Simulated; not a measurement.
Bi2O2S:
```yaml
crystal:
  lattice:
    - [3.79422, 0.00000, 0.00000]
    - [0.00000, 8.13203, 0.00000]
    - [0.00000, 0.00000, 37.00000]
  atoms:
    - { symbol: O, position: [0.75000, 0.87330, 0.49886] }
    - { symbol: O, position: [0.75000, 0.38922, 0.49960] }
    - { symbol: O, position: [0.25000, 0.12670, 0.50114] }
    - { symbol: O, position: [0.25000, 0.61078, 0.50040] }
    - { symbol: Bi, position: [0.25000, 0.93532, 0.54172] }
    - { symbol: Bi, position: [0.25000, 0.36252, 0.52967] }
    - { symbol: Bi, position: [0.75000, 0.06468, 0.45828] }
    - { symbol: Bi, position: [0.75000, 0.63748, 0.47033] }
    - { symbol: S, position: [0.75000, 0.11015, 0.57409] }
    - { symbol: S, position: [0.25000, 0.88985, 0.42591] }
```
The layer is periodic in x and y and isolated along z.

Relaxed with r²SCAN+D4. Special points in fractions of this cell's reciprocal vectors: Γ (0.000, 0.000, 0.000); X (0.500, 0.000, 0.000); S (0.500, 0.500, 0.000); Y (0.000, 0.500, 0.000).

**Question.** List the band energies nearest the valence-band maximum at these points for plane-wave PAW r²SCAN+D4.

**Answer.** In eV from the valence-band maximum; about four levels below and three above (degenerate sets whole), none deeper than 8.9 eV; points with the same levels are listed once.

```
k                    below                above
-  -----------------------  -------------------
Γ   -0.67 -0.66 -0.11 0.00       2.33 2.70 3.17
X  -0.89 -0.89 -0.43 -0.43  3.33 3.33 3.65 3.65
S  -1.18 -1.18 -0.38 -0.38  3.53 3.53 3.74 3.74
Y  -0.67 -0.66 -0.23 -0.04       3.03 3.06 3.30
```

Space group P2_1/m (Bi2O2Se zipper-type). The layer was typed in or built on a layer type; whether it exists free-standing was not checked. The r²SCAN+D4 relaxation kept the symmetry of its start; whether a distortion lowers the energy is not shown. Scalar-relativistic: spin–orbit coupling is off unless named, which matters more the heavier the elements.

Potentials: the later of the program's two PAW sets.
